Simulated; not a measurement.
NaF (rock salt, Fm-3m) at seven volumes, the unnamed program at the HSE06 level (PAW), scaled uniformly. One row is withheld.

```
V (Å³/atom)  P (GPa)  gap on the k-mesh (eV)
-----------  -------  ----------------------
11.347          5.81                    9.06
11.721             ?                       ?
12.095          1.63                    8.65
12.469          0.02                    8.47
12.843         -1.34                    8.29
13.217         -2.48                    8.13
13.591         -3.46                    7.98
```

Fit the shown pressures and predict the withheld one.

Third-order Birch–Murnaghan: P = (3/2)B₀(x^(7/2) − x^(5/2))[1 + (3/4)(B′ − 4)(x − 1)] with x = (V₀/V)^(2/3). Least squares on the six rows gives V₀ = 12.474 Å³/atom, B₀ = 49.18 GPa, B′ = 4.65. At V = 11.721, x = 1.0424 and P = 3.54 GPa. The run itself gave 3.54 GPa.

Do the same for the gap.

A parabola in y = ln(V/V₀) gives E_g = 8.46 + (-6.0)y + (4)y² eV; at y = -0.0623 that is 8.85 eV. The run gave 8.85 eV.

The cell was relaxed with HSE06 under the symmetry of its start.

Potentials: the earlier of the program's two PAW sets. The files were generated under PBE; for other functionals the program regenerates the frozen cores, and for LDA and PBEsol the local potential too.
